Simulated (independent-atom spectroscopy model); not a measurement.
Calculated thin-foil intensities (RBEB ionisation, xraylib yields and rates) for an ideal detector. Only a fixed set of main lines is modelled (Kα, Kβ; from Sc Lℓ, Lη, Lα, Lβ1-4,6,15, Lγ1-3; from Gd Mα and Mβ, which are rough), and Siegbahn partners within 80 eV are merged at their weighted mean. Lines under 0.5 % are left out. Conditions: 100 keV beam, spectrum up to 10 keV.

Q: Every element of the compound shows at least one peak. Which elements are present, and in what ratio?

| energy (keV) | relative intensity |
| --- | --- |
| 0.183 | 35.0 |
| 0.678 | 8.3 |
| 0.693 | 2.2 |
| 0.776 | 94.4 |
| 0.791 | 27.0 |
| 0.866 | 5.2 |
| 1.686 | 1.1 |
| 1.922 | 28.5 |
| 1.996 | 12.1 |
| 2.068 | 1.8 |
| 6.925 | 100.0 |
| 7.649 | 13.5 |

In this model the signal per atom, relative to the largest, is 0.307 for the peak at 0.183, 0.877 for the peak at 6.925, 1.00 for the peak at 1.922.

A: YCo₄B₄. Assignments: 0.183 B Kα1,2, 0.678 Co Lℓ, 0.693 Co Lη, 0.776 Co Lα1,2, 0.791 Co Lβ1, 0.866 Co Lβ3,4, 1.686 Y Lℓ, 1.922 Y Lα1,2, 1.996 Y Lβ1, 2.068 Y Lβ3,4, 6.925 Co Kα1,2, 7.649 Co Kβ1,3. Intensity over signal per atom gives B 35.0/0.307 ≈ 110, Co 100.0/0.877 ≈ 110, Y 28.5/1.00 ≈ 29, in the ratio 4 : 4 : 1.
